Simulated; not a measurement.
Be (bcc (W type)), relaxed and computed with several functionals (plane waves, PAW).

| functional | a (Å) | B₀ by P(V) fit (GPa) | K_Hill (GPa) | G_Hill (GPa) | Θ_D (K) |
|---|---|---|---|---|---|
| PBEsol | (withheld) | (withheld) | (withheld) | (withheld) | (withheld) |
| r²SCAN | 2.500 | 125 | 125 | 115 | 1280 |
| LDA | 2.461 | 133 | 133 | 116 | 1280 |

### Question
Some entries are withheld; supply them.

### Answer

- PBEsol, a (Å): 2.493
- PBEsol, B₀ by P(V) fit (GPa): 125
- PBEsol, K_Hill (GPa): 125
- PBEsol, G_Hill (GPa): 112
- PBEsol, Θ_D (K): 1260

Not the usual ambient phase: Be, bcc (W type). All cells were relaxed under the symmetry of their starts (and spin orders); stability against distortions was not tested throughout.

Potentials: the later of the program's two PAW sets.

The program is a plane-wave DFT code.
